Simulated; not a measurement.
TiCo:
```
TiCo
1.0
    2.98560     0.00000     0.00000
    0.00000     2.98560     0.00000
    0.00000     0.00000     2.98560
Ti Co
1 1
Direct
  0.00000   0.00000   0.00000
  0.50000   0.50000   0.50000
```
The run started spin-polarised and ended ferromagnetic.

Relaxed with PBE. Special points in fractions of this cell's reciprocal vectors: Γ (0.000, 0.000, 0.000); X (0.000, 0.500, 0.000); M (0.500, 0.500, 0.000); R (0.500, 0.500, 0.500).

Task: List the band energies nearest the Fermi level at these points for PBE in a plane-wave PAW code.

Result: In eV from the Fermi level; about four levels below and three above (degenerate sets whole), none deeper than 8.9 eV; points with the same levels are listed once.

```csv
k,below,above
Γ ↑,-4.21 -4.21 -1.88 -1.88 -1.88,0.49 0.49 2.70 2.70 2.70
X ↑,-2.00 -2.00 -1.53 -0.68 -0.64,0.68 0.68 2.26
M ↑,-2.74 -2.74 -1.53 -0.80,0.60 0.60 1.13
R ↑,-2.09 -2.09 -2.09 -1.51 -1.51,3.23 3.23 6.83
Γ ↓,-3.51 -3.51 -1.31 -1.31 -1.31,1.07 1.07 2.80 2.80 2.80
X ↓,-1.38 -1.38 -0.87 -0.80,0.64 0.68 0.68
M ↓,-4.24 -3.69 -2.29 -2.29,0.06 0.34 0.56 0.56
R ↓,-2.31 -2.31 -2.31 -2.10 -2.10 -2.10,0.09 0.09 3.16 3.16
```

Space group Pm-3m (CsCl type). The PBE relaxation kept the symmetry of its start. Spin order of the final state: ferromagnetic, chosen from 3 collinear starts compared on coarse meshes (ties went to the first, and starts can fall back to one state), not a proven ground state.

Potentials: the later of the program's two PAW sets.
